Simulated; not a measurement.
With DFT-PBEsol with PAW potentials, NiRuN₂ in the trigonal phase (R-3m; Ru on 3b, Ni on 3a, N on 6c) relaxes to a = 2.760 Å, c = 18.271 Å. Ru has 6 nearest neighbours from 2.04 Å (octahedral); Ni has 2 nearest neighbours from 1.77 Å (linear). Against the elements it lies at 39 kJ/mol-atom, with no fitted shifts.

Electronic character: metallic (no gap). The magnetic state found is non-magnetic (starting moments vanished).

The start of the workflow was typed in or built on a structure type; neither database checked (COD, Materials Project) lists it. Whether it is the stable phase at ambient conditions was not checked. The PBEsol relaxation kept the symmetry of its start; its stability against distortions is not shown here. The workflow began spin-polarised and lost its moments. Its formation energy is positive at this level, so the cell may be metastable or incomplete. The references are the lowest solids computed at this level, not always the standard phases (solids in place of the gases). Spin–orbit coupling is left out wherever it is not named.

Potentials: the earlier of the program's two PAW sets. The files were generated under PBE; for other functionals the program regenerates the frozen cores, and for LDA and PBEsol the local potential too.
